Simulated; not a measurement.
MgSnO3:
```yaml
crystal:
  lattice:
    - [3.98580, 0.00000, 0.00000]
    - [0.00000, 3.98580, 0.00000]
    - [0.00000, 0.00000, 3.98580]
  atoms:
    - { symbol: Mg, position: [0.00000, 0.00000, 0.00000] }
    - { symbol: Sn, position: [0.50000, 0.50000, 0.50000] }
    - { symbol: O, position: [0.00000, 0.50000, 0.50000] }
    - { symbol: O, position: [0.50000, 0.50000, 0.00000] }
    - { symbol: O, position: [0.50000, 0.00000, 0.50000] }
```

Relaxed with PBEsol.

Q: Give the optical modes at the zone centre with their infrared activity from DFPT, PBEsol in a plane-wave PAW code.

A: Transverse frequencies, without the LO–TO term; a row sums one degenerate level.

| ω (cm⁻¹) | degeneracy | IR ((D/Å)²/amu) | activity | symmetry |
|---|---|---|---|---|
| 249i | 3 | 50.77 | IR | T1u |
| 189i | 3 | 0.00 | IR-inactive | T2u |
| 230 | 3 | 6.92 | IR | T1u |
| 778 | 3 | 40.70 | IR | T1u |

Q: How high does the top mode go among those that the LO–TO term moves?

A: 859 cm⁻¹ for q along x.

Space group Pm-3m (cubic perovskite). The cell is a constructed one: a structure type filled with these elements; neither database checked (COD, Materials Project) lists it. Its standing as an ambient phase is unchecked. The cell was relaxed with PBEsol under the symmetry of its start. At this level the phase is dynamically unstable (imaginary phonons). Spin–orbit coupling is left out wherever it is not named.

Potentials: the earlier of the program's two PAW sets. The files were generated under PBE; for other functionals the program regenerates the frozen cores, and for LDA and PBEsol the local potential too.
